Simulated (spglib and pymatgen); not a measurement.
Space group Fm-3m (No. 225); a = 7.672 Å, b = 7.672 Å, c = 7.672 Å, α = 90.00°, β = 90.00°, γ = 90.00°

| atom | site | symmetry | x | y | z |
|---|---|---|---|---|---|
| K | 8c | -43m | 0.2500 | 0.2500 | 0.2500 |
| Se | 4a | m-3m | 0.0000 | 0.0000 | 0.0000 |

Q: Compute the powder pattern for neutron radiation (λ = 1.5401 Å).

A: Simulated powder pattern, neutron, λ = 1.5401 Å (kinematic, ideal powder, no thermal factors, coherent scattering alone; the 30 strongest lines at most, above 1 %, up to 2θ = 90°):

| 2θ (°) | d (Å) | I/Imax (%) | hkl |
|---|---|---|---|
| 20.02 | 4.429 | 47 | (111) |
| 32.99 | 2.712 | 100 | (220) |
| 38.89 | 2.313 | 40 | (311) |
| 47.34 | 1.918 | 26 | (400) |
| 51.89 | 1.760 | 24 | (331) |
| 58.91 | 1.566 | 73 | (422) |
| 62.87 | 1.476 | 24 | (511)+(333) |
| 69.19 | 1.356 | 29 | (440) |
| 72.86 | 1.297 | 30 | (531) |
| 78.81 | 1.213 | 50 | (620) |
| 82.32 | 1.170 | 13 | (533) |
| 88.12 | 1.107 | 15 | (444) |

Structure: Materials Project mp-8426, relaxed with DFT. By spglib and pymatgen, symprec 0.01 Å.
